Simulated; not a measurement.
CdSe in space group P6_3mc (No. 186; Cd on 2a, Cd on 2b, Se on 2a, Se on 2b) under volume change, plane-wave PAW LDA, shape and atoms relaxed at each volume.

```csv
V (Å³/atom),E − E(relaxed) (meV/atom),P (GPa),gap on the k-mesh (eV)
24.666,47.3,6.80,0.62
25.479,19.8,4.13,0.56
26.292,…,…,…
27.106,0.0,0.00,0.43
27.919,4.2,-1.59,0.37
28.732,…,…,…
29.545,33.6,-4.07,0.25
```

**Question.** Some entries are withheld; supply them.

**Answer.** 
- 26.292, E − E(relaxed) (meV/atom): 4.7
- 26.292, P (GPa): 1.89
- 26.292, gap on the k-mesh (eV): 0.49
- 28.732, E − E(relaxed) (meV/atom): 15.8
- 28.732, P (GPa): -2.94
- 28.732, gap on the k-mesh (eV): 0.31

**Question.** What does a third-order Birch–Murnaghan fit give for V₀, B₀ and B′?

**Answer.** V₀ = 27.11 Å³/atom, B₀ = 57.8 GPa, B′ = 4.7.

**Question.** How does the gap respond to pressure near equilibrium?

**Answer.** dE_g/d ln V ≈ -2.0 eV, so dE_g/dP = −(dE_g/d ln V)/B₀ ≈ 35 meV/GPa (for the gap sampled on this mesh).

The cell is a constructed one: a structure type filled with these elements. Its sites differ from those of the usual phase in this space group: another stacking or structure type. The cell was relaxed with LDA under the symmetry of its start; phonons on a q-mesh show no instability. Scalar-relativistic: spin–orbit coupling is off unless named, which matters more the heavier the elements.

Potentials: the later of the program's two PAW sets.
